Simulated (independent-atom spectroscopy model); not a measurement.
**X-ray reflectivity of Bi₂Se₃ / Si**

Calculated: specular X-ray reflectivity by Parratt recursion with Névot-Croce roughness and Henke factors; no beam divergence or background; θ is the grazing angle of incidence, not 2θ. Photon energy 8047.8 eV; layers from the top.

| layer | density (g/cm³) | thickness (nm) | roughness of its top (nm) |
| --- | --- | --- | --- |
| Bi₂Se₃ | 6.47 | 4.51 | 0.42 |
| Si | 2.33 | substrate | 0.12 |

```tsv
θ (°)	log₁₀ R
0.1	-0.03
0.15	-0.04
0.2	-0.07
0.25	-0.43
0.3	-0.68
0.35	-0.88
0.4	-1.06
0.45	-1.23
0.5	-1.41
0.55	-1.58
0.6	-1.76
0.65	-1.95
0.7	-2.15
0.75	-2.36
0.8	-2.60
0.85	-2.87
0.9	-3.19
0.95	-3.56
1	-3.97
1.05	-4.21
1.1	-4.08
1.15	-3.88
1.2	-3.73
1.25	-3.63
1.3	-3.58
1.35	-3.57
1.4	-3.58
1.45	-3.61
1.5	-3.67
1.55	-3.75
1.6	-3.85
1.65	-3.97
1.7	-4.12
1.75	-4.31
1.8	-4.54
1.85	-4.84
1.9	-5.26
1.95	-5.98
2	-7.52
2.05	-5.85
2.1	-5.38
2.15	-5.13
2.2	-4.97
2.25	-4.88
2.3	-4.83
2.35	-4.81
2.4	-4.82
2.45	-4.85
2.5	-4.90
2.55	-4.97
```

The reflectivity stays below one half from 0.25° on. Away from its ends the grid shows 2 minima deeper than 0.02 in log₁₀ R, and log₁₀ R is -5.0 at 2.55°.
